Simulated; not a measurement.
Computed properties of SiGe

SiGe:
```yaml
crystal:
  lattice:
    - [3.66539, 0.00000, 0.00000]
    - [-1.83270, 3.17432, 0.00000]
    - [0.00000, 0.00000, 6.18888]
  atoms:
    - { symbol: Ge, position: [0.00000, 0.00000, 0.00000] }
    - { symbol: Ge, position: [0.00000, 0.00000, 0.50000] }
    - { symbol: Si, position: [0.33333, 0.66667, 0.25000] }
    - { symbol: Si, position: [0.66667, 0.33333, 0.75000] }
```

Space group P6_3/mmc (No. 194), NiAs type; conventional cell a = b = 3.665 Å, c = 6.189 Å, α = β = 90.00°, γ = 120.00°.

Method: the unnamed program at the r²SCAN level (PAW). Geometry: relaxed at this level of theory. Other levels are named where they apply.

Cell and energy:

Volume per atom: 18.00 Å³
Density: 4.65 g/cm³
Formation energy from the elements (no fitted shifts): 522 meV/atom

Electronic structure:

- Electronic character = metallic (no gap)
- Density of states at the Fermi level = 0.41 states/eV per atom (mean over ±0.08 eV)
- Gap with spin–orbit coupling = none (metallic)

Mechanics:

Bulk modulus (Birch–Murnaghan fit): 793 kbar
Pressure derivative B′: 3.4 (rough: between 0.94 and 0.91 of the relaxed volume the cell changes shape abruptly, c growing from 6.118 to 6.292 Å under compression, so one smooth equation of state doesn't hold over that range)

Charges:

Bader charges: Ge -0.08, Si +0.08 e

The cell is a constructed one: a structure type filled with these elements; neither database checked (COD, Materials Project) lists it. Its positive formation energy puts it far above the separate elements at this level, so it is not the stable phase at ambient conditions. Symmetry was held in the r²SCAN relaxation; its stability against distortions is not shown here. The references are diamond-type Si and Ge, computed at this level. Spin–orbit coupling is left out wherever it is not named.

Potentials: the earlier of the program's two PAW sets. The files were generated under PBE; for other functionals the program regenerates the frozen cores, and for LDA and PBEsol the local potential too.
